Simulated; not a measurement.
Consider the following.

ZnSnN$_{2}$:
```xyz
4
Lattice="1.5822 0.9135 5.1354 -1.5822 0.9135 5.1354 0.0000 -1.8270 5.1354" Properties=species:S:1:pos:R:3 pbc="T T T"
Zn     0.0000     0.0000     0.0000
Sn     0.0000     0.0000     7.7032
N      0.0000     0.0000    11.5972
N      0.0000     0.0000     3.8091
```

This is the PBEsol-relaxed structure. Cartesian axes are those of the cell as given.

All from DFT-PBEsol with PAW potentials, unless another level is named. Predict the bulk modulus (Birch–Murnaghan fit).

182 GPa.

And the elastic constants (relaxed ions, GPa)?

C11 = 368, C12 = 122, C13 = 84.7, C14 = -56.1, C33 = 334, C44 = 13.6.

And the highest zone-centre frequency (without LO–TO term)?

548 cm⁻¹.

Space group R-3m. The start of the workflow was typed in or built on a structure type; neither database checked (COD, Materials Project) lists it. Its standing as an ambient phase is unchecked. The PBEsol relaxation kept the symmetry of its start. At this level the phase is mechanically unstable. Its formation energy is positive at this level, so the cell may be metastable or incomplete. Spin–orbit coupling is left out wherever it is not named.

Potentials: the earlier of the program's two PAW sets. The files were generated under PBE; for other functionals the program regenerates the frozen cores, and for LDA and PBEsol the local potential too.
